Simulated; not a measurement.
## W: Sb on the W sites

Level of theory: DFT PBE, scalar-relativistic, plane waves, PAW. Run with 420 eV cutoff, 12×12×12 k-mesh, Gaussian smearing of 0.10 eV, no spin polarisation.

Reference structure (relaxed):

```yaml
crystal:
  lattice:
    - [3.18565, 0.00000, 0.00000]
    - [0.00000, 3.18565, 0.00000]
    - [-1.59282, -1.59282, 4.77085]
  atoms:
    - { symbol: W, position: [0.00000, 0.00000, 0.00000] }
    - { symbol: W, position: [0.33333, 0.33333, 0.66667] }
    - { symbol: W, position: [0.66667, 0.66667, 0.33333] }
```

Sb takes some of the 3 W sites (atoms counted from 1 in the order above); cell and atoms are relaxed within the symmetry of each ordered start. The mixing energy is per mixed site over the two end members in this structure and cell, which needn't be the stable phases, so a gain doesn't show that the mixture is stable. These are small ordered cells, not random alloys.

A cell with an odd number of electrons and no spin polarisation is a metal by construction and may be lower with spin. Spin–orbit coupling is left out, which can shift energies with elements as heavy as these.

```csv
x(Sb),sites with Sb,ΔH_mix (meV/site),V (Å³/atom),excess V (%),space group
0.000,none,0.0,16.14,0.00,Im-3m (229)
0.333,2,532.9,17.59,-11.39,I4/mmm (139)
0.667,2 3,269.3,23.31,-1.11,I4/mmm (139)
1.000,all,0.0,27.28,0.00,Im-3m (229)
```

Cost: 4 runs of about 11 core-minutes in all, on Arm Neoverse N1 (shared hosts).